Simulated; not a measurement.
Given:

AgI:
```xyz
2
Lattice="0.0000 3.1740 3.1740 3.1740 0.0000 3.1740 3.1740 3.1740 0.0000" Properties=species:S:1:pos:R:3 pbc="T T T"
Ag     0.0000     0.0000     0.0000
I      1.5870     1.5870     1.5870
```

This is the LDA-relaxed structure.

### Question
All from LDA (plane waves, PAW), unless another level is named. Estimate the electronic dielectric constant ε∞ (DFPT).

### Answer
5.93.

### Question
Next, the largest static χ(2) component?

### Answer
1.2 pm/V.

### Question
Predict the static dielectric constant ε0 (ions relaxed, cell fixed).

### Answer
7.26.

Space group F-43m (zinc blende). The cell was relaxed with LDA under the symmetry of its start. No spin polarisation was allowed. Spin–orbit coupling is left out wherever it is not named.

Potentials: the earlier of the program's two PAW sets. The files were generated under PBE; for other functionals the program regenerates the frozen cores, and for LDA and PBEsol the local potential too.
